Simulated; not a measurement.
Ta4GaSe8 in space group F-43m (No. 216; Ta on 16e, Ga on 4b, Se on 16e, Se on 16e) at seven volumes, DFT-r²SCAN with PAW potentials, atoms relaxed at each in a fixed cubic cell. One row is withheld.

```tsv
V (Å³/atom)	P (GPa)
19.918	9.71
20.574	5.87
21.231	2.67
21.888	0.00
22.544	-2.22
23.201	?
23.857	-5.55
```

### Question
Fit the shown pressures and predict the withheld one.

### Answer
Third-order Birch–Murnaghan: P = (3/2)B₀(x^(7/2) − x^(5/2))[1 + (3/4)(B′ − 4)(x − 1)] with x = (V₀/V)^(2/3). Least squares on the six rows gives V₀ = 21.888 Å³/atom, B₀ = 80.63 GPa, B′ = 5.18. At V = 23.201, x = 0.9619 and P = -4.04 GPa. The run itself gave -4.05 GPa.

The first step of the workflow began from a Materials Project structure, measured or hypothetical; the Crystallography Open Database files this formula in space group No. 216, but the cells were not matched. Whether it is the stable phase at ambient conditions was not checked. The cell was relaxed with r²SCAN under the symmetry of its start; its stability against distortions is not shown here. No spin polarisation was allowed. Spin–orbit coupling is left out wherever it is not named.

Potentials: the earlier of the program's two PAW sets.
